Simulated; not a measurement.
Question: Monolayer TiN₄Si₂ (MA2Z4 (octahedral core, outer Z over the far inner Z)-type, P-3m1 in the vacuum cell, 7 atoms) is relaxed with r²SCAN+D4 (plane waves, PAW). What in-plane lattice and thickness result?

Answer: a = 2.928 Å; 6.70 Å between the outermost nuclei.

Band gap: 0.94 eV (indirect). Conduction-band minimum: at M. Ionisation potential (Kohn–Sham): 6.19 eV. Electron affinity (Kohn–Sham): 5.25 eV. Electron effective mass, in the valley at M: 0.26 perpendicular to Γ–M, 1.8 along Γ–M (mₑ). Hole effective mass, in the valley at Γ: band 1: 0.63 mₑ; band 2: 0.26 mₑ. HSE06 gap on the r²SCAN+D4 cell: 1.63 eV. HSE06 ionisation potential: 6.70 eV. Bader charges: N -2.36 to -1.87, Si +3.17, Ti +2.11 e.

The layer was typed in or built on a layer type; whether it exists free-standing was not checked. The r²SCAN+D4 relaxation kept the symmetry of its start; whether a distortion lowers the energy is not shown. No spin polarisation was allowed.

Potentials: the later of the program's two PAW sets.
